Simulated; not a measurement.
**RaSe in the CsCl-type structure, explained**

Level of theory: DFT, PBEsol, scalar-relativistic, no spin polarisation; plane waves to 600 eV with PAW datasets, Γ-centred 8×8×8 mesh, 0.05 eV Gaussian smearing; PAW files: the program's generated set soft_2.

This is a trial structure: the heavier alkaline earths' oxides and chalcogenides take the rock-salt structure.

The relaxed structure (symmetry read at 0.01 Å). Symmetry: Pm-3m, No. 221, cubic system. The conventional cell has a = 4.012 Å, b = 4.012 Å, c = 4.012 Å, α = 90.00°, β = 90.00°, γ = 90.00°. Ra (site symmetry m-3m) is surrounded by 8 Se at 3.47 Å. Se (site symmetry m-3m) has 8 Ra at 3.47 Å as nearest neighbours. (Shells end 15 % past the nearest neighbour.)

Results at this level of theory:

| Quantity | Value |
| --- | --- |
| Volume | 32.29 Å³/atom |
| Band gap | 1.52 eV |
| Smallest direct gap | 1.52 eV |
| Formation energy from the elements (0 K, uncorrected) | -1.80 eV/atom |
| Bulk modulus (Birch–Murnaghan) | 42 GPa |
| Pressure derivative B0′ | 4.4 |
| Shear modulus (Hill) | 23 GPa |
| Young's modulus | 58 GPa |
| Poisson's ratio | 0.27 |
| Elastically stable | yes |

Formal charges Ra²⁺, Se²⁻ balance and leave closed shells on every ion, so a band insulator is expected, and the gap is 1.52 eV.

Q: What fixes the bond lengths?

A: Shannon's ionic radii give a check on the bond lengths: Ra²⁺ with 8 neighbours 1.48 Å + Se²⁻ 1.98 Å (six-fold value) = 3.46 Å against a computed mean of 3.47 Å. Sums and bonds agree within 3 %, so ion sizes set the bond lengths.

Q: How stiff is it, in energy terms?

A: B0·V0 = 41.7 GPa × 32.30 Å³ = 8.40 eV/atom sets the scale: near the minimum ΔE ≈ ½ B0 V0 x², with x = V/V0 − 1, and a pressure of 0.4 GPa squeezes the volume by about 1 %. At the ends of the curve: x = −4.0 % predicts 6.8 meV/atom and the run gives 7.3; x = +4.0 % predicts 6.6 meV/atom and the run gives 6.2. The curve is steeper than the parabola on the compressed side and flatter on the expanded side: the bulk modulus rises with pressure.

Q: Which Debye temperature follows from the elastic moduli?

A: K = 42 GPa and G = 23 GPa (Hill). With a density of 7.842 g/cm³ (mean mass 152.5 u, 32.29 Å³/atom), K = 41.7 and G = 22.98 GPa from the unrounded constants, v_l = √((K + 4G/3)/ρ) = 3040 m/s and v_t = √(G/ρ) = 1710 m/s. The mean [(1/v_l³ + 2/v_t³)/3]^(−1/3) is 1900 m/s, and θ_D = (ħ/k_B)(6π²/V)^(1/3) v_m ≈ 180 K, with V the volume an atom.

Kohn–Sham gaps of semilocal functionals lie under measured ones, often by a third or more. Scalar-relativistic only: spin–orbit splittings of the heavy atoms' levels are missing.

Wall-clock times with 2 atoms in the input, where recorded: PBEsol single point (5 runs), 1.1 to 4.4 s each; PBEsol elastic-constant run, 9.5 s. They ran on 4 threads of Arm Neoverse V1. Launch command: `dft run input.yaml --threads 4 --pin off --max-ram 4096MiB --backend cpu --events-out ev --progress --plain --runs-dir out`. Each time covers all that its run computed. The hosts were shared with other jobs. The program was a development build.
